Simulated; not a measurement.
Cr2CO2:
```
CELL_PARAMETERS angstrom
      2.68792     0.00000     0.00000
     -1.34396     2.32780     0.00000
      0.00000     0.00000    36.00000
ATOMIC_POSITIONS crystal
  O  0.00000 0.00000 0.43313
  Cr 0.66667 0.33333 0.46433
  C  0.00000 0.00000 0.50000
  Cr 0.33333 0.66667 0.53567
  O  0.00000 0.00000 0.56687
```
Free-standing layer in the xy plane with vacuum along z and no interaction between images.

In-plane strain on the PBE-relaxed layer, atoms relaxed; PBE in a plane-wave PAW code. Strained cells keep their symmetry and size, so buckling under compression is not allowed; words on stability below refer to the unstrained layer.

```tsv
strain x / y (%)	ΔE (meV/atom)	tension xx (N/m)	tension yy (N/m)	thickness (Å)	work function (eV)
-4 / -4	55.9	-19.16	-19.16	4.95	7.88
-2 / -2	13.5	-9.00	-9.00	4.88	7.70
-1 / 0	1.2	-3.19	-1.04	4.83	7.62
0 / 0	0.0	0.00	0.00	4.81	7.60
1 / 0	1.2	3.00	1.03	4.80	7.57
2 / 2	[?]	[?]	[?]	[?]	[?]
4 / 4	[?]	[?]	[?]	[?]	[?]
```

Question: What belongs in the gaps?

Answer: 
- 2 / 2, ΔE (meV/atom): 12.3
- 2 / 2, tension xx (N/m): 7.52
- 2 / 2, tension yy (N/m): 7.52
- 2 / 2, thickness (Å): 4.75
- 2 / 2, work function (eV): 7.51
- 4 / 4, ΔE (meV/atom): 46.8
- 4 / 4, tension xx (N/m): 13.65
- 4 / 4, tension yy (N/m): 13.65
- 4 / 4, thickness (Å): 4.70
- 4 / 4, work function (eV): 7.43

Space group P-3m1 (M2XT2 MXene (hcp sites)-type). The layer was typed in or built on a layer type; whether it exists free-standing was not checked. The cell was relaxed with PBE under the symmetry of its start; its stability against distortions is not shown here. The workflow began spin-polarised and lost its moments; the strained cells were then run without spin polarisation, so whether strain brings moments back was not tested. No Hubbard U is applied.

Potentials: the later of the program's two PAW sets.
